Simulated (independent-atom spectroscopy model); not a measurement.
# X-ray reflectivity of SiC / Hf / InP

Calculated: specular X-ray reflectivity by Parratt recursion with Névot-Croce roughness and Henke factors; no beam divergence or background; θ is the grazing angle of incidence, not 2θ. Photon energy 17479.3 eV; layers from the top.

```
layer  density (g/cm³)  thickness (nm)  roughness of its top (nm)
  SiC             3.19            25.1                       0.57
   Hf            11.55            8.86                       0.55
  InP             4.81       substrate                        0.6
```

(θ (°), log₁₀ R): (0.060, 0.00), (0.070, 0.00), (0.080, 0.00), (0.090, 0.00), (0.100, 0.00), (0.110, -0.01), (0.120, -0.01), (0.130, -0.06), (0.140, -0.18), (0.150, -0.10), (0.160, -0.11), (0.170, -0.20), (0.180, -0.34), (0.190, -0.37), (0.200, -0.35), (0.210, -0.41), (0.220, -0.57), (0.230, -0.84), (0.240, -1.05), (0.250, -1.10), (0.260, -1.17), (0.270, -1.38), (0.280, -1.79), (0.290, -2.51), (0.300, -3.76), (0.310, -4.19), (0.320, -3.86), (0.330, -2.68), (0.340, -2.21), (0.350, -2.01), (0.360, -2.00), (0.370, -2.14), (0.380, -2.37), (0.390, -2.46), (0.400, -2.33), (0.410, -2.22), (0.420, -2.23), (0.430, -2.39), (0.440, -2.71), (0.450, -3.18), (0.460, -3.42), (0.470, -3.27), (0.480, -3.24), (0.490, -3.38), (0.500, -3.56), (0.510, -3.55), (0.520, -3.47), (0.530, -3.53), (0.540, -3.77), (0.550, -3.89)

The reflectivity stays below one half from 0.18° on. Away from its ends the grid shows 5 minima deeper than 0.02 in log₁₀ R, and log₁₀ R is -3.9 at 0.55°.
